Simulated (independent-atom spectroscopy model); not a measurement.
**X-ray reflectivity of Hf / La / Si**

Model calculation of the specular X-ray reflectivity by Parratt recursion with Névot-Croce roughness and Henke factors; no beam divergence or background; θ is the grazing angle of incidence, not 2θ. Photon energy 8047.8 eV; layers from the top.

| layer | density (g/cm³) | thickness (nm) | roughness of its top (nm) |
| --- | --- | --- | --- |
| Hf | 12.21 | 11.4 | 0.95 |
| La | 5.4 | 2.95 | 0.32 |
| Si | 2.33 | substrate | 0.36 |

(θ (°), log₁₀ R): (0.100, -0.02), (0.150, -0.03), (0.200, -0.04), (0.250, -0.06), (0.300, -0.08), (0.350, -0.12), (0.400, -0.19), (0.450, -0.38), (0.500, -0.84), (0.550, -1.82), (0.600, -1.92), (0.650, -1.69), (0.700, -1.78), (0.750, -2.06), (0.800, -2.51), (0.850, -3.12), (0.900, -3.50), (0.950, -3.22), (1.000, -3.01), (1.050, -2.95), (1.100, -3.04), (1.150, -3.29), (1.200, -3.78), (1.250, -4.41), (1.300, -3.96), (1.350, -3.62), (1.400, -3.53), (1.450, -3.59), (1.500, -3.77), (1.550, -4.02), (1.600, -4.18), (1.650, -4.16), (1.700, -4.10), (1.750, -4.12), (1.800, -4.22), (1.850, -4.38), (1.900, -4.57), (1.950, -4.72), (2.000, -4.82), (2.050, -4.89), (2.100, -4.99), (2.150, -5.12), (2.200, -5.27), (2.250, -5.43), (2.300, -5.57), (2.350, -5.65), (2.400, -5.67), (2.450, -5.66), (2.500, -5.63), (2.550, -5.61), (2.600, -5.60), (2.650, -5.59), (2.700, -5.58), (2.750, -5.58), (2.800, -5.59), (2.850, -5.61), (2.900, -5.63), (2.950, -5.66), (3.000, -5.70), (3.050, -5.75)

The reflectivity stays below one half from 0.45° on. Away from its ends the grid shows 5 minima deeper than 0.02 in log₁₀ R, and log₁₀ R is -5.8 at 3.05°.
